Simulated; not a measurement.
TiSe$_{2}$:
```yaml
crystal:
  lattice:
    - [3.55998, 0.00000, 0.00000]
    - [-1.77999, 3.08303, 0.00000]
    - [0.00000, 0.00000, 6.31789]
  atoms:
    - { symbol: Ti, position: [0.00000, 0.00000, 0.00000] }
    - { symbol: Se, position: [0.33333, 0.66667, 0.24033] }
    - { symbol: Se, position: [0.66667, 0.33333, 0.75967] }
```

Relaxed with r²SCAN. Special points in fractions of this cell's reciprocal vectors: Γ (0.000, 0.000, 0.000); M (0.500, 0.000, 0.000); K (0.333, 0.333, 0.000); A (0.000, 0.000, 0.500); L (0.500, 0.000, 0.500); H (0.333, 0.333, 0.500).

Question: List the band energies nearest the Fermi level at these points for r²SCAN in a plane-wave PAW code.

Answer: In eV from the Fermi level; about four levels below and three above (degenerate sets whole), none deeper than 8.9 eV; points with the same levels are listed once.

| k | below | above |
|---|---|---|
| Γ | -5.31 -2.65 -2.65 -0.37 | 0.23 0.23 0.42 0.42 |
| M | -2.92 -2.64 -2.63 -1.54 | 0.12 1.32 1.73 |
| K | -4.16 -4.16 -2.70 -2.70 -2.69 | 1.10 1.57 1.57 |
| A | -4.18 -2.62 -2.62 -2.43 | 0.12 0.12 0.41 0.41 |
| L | -2.75 -1.62 -1.33 -0.06 | 1.31 1.70 3.18 |
| H | -4.12 -3.12 -2.40 -2.40 | 1.11 1.34 1.34 |

Space group P-3m1 (CdI2 type). The r²SCAN relaxation kept the symmetry of its start. No spin polarisation was allowed. A crystal of weakly bound layers computed without a dispersion correction: the cell and the soft elastic constants depend strongly on that. Spin–orbit coupling is left out wherever it is not named.

Potentials: the later of the program's two PAW sets.
